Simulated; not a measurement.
C (R-3m), relaxed with r²SCAN (plane waves, PAW): a = b = 2.508 Å, c = 18.674 Å, α = β = 90.00°, γ = 120.00°.

| Property | Result |
|---|---|
| gap (eV) | 4.72 |
| B₀ by P(V) fit (GPa) | 451 |
| K_Hill (GPa) | 451 |
| G_Hill (GPa) | 553 |
| electron conductivity mass (mₑ) | 0.46 |
| Θ_D (K) | 2280 |

### Question
The same phase is relaxed and computed with PBEsol in the same code. What are the cell and these values now?

### Answer
a = b = 2.503 Å, c = 18.638 Å, α = β = 90.00°, γ = 120.00°.

* **gap (eV)**: 4.39
* **B₀ by P(V) fit (GPa)**: 450
* **K_Hill (GPa)**: 450
* **G_Hill (GPa)**: 531
* **electron conductivity mass (mₑ)**: 0.49
* **Θ_D (K)**: 2240

Not the usual ambient phase: C, R-3m (C on 6c, C on 6c, C on 6c). All cells were relaxed under the symmetry of their starts (and spin orders); stability against distortions was not tested throughout.

Potentials: the later of the program's two PAW sets.

The program is a plane-wave DFT code.
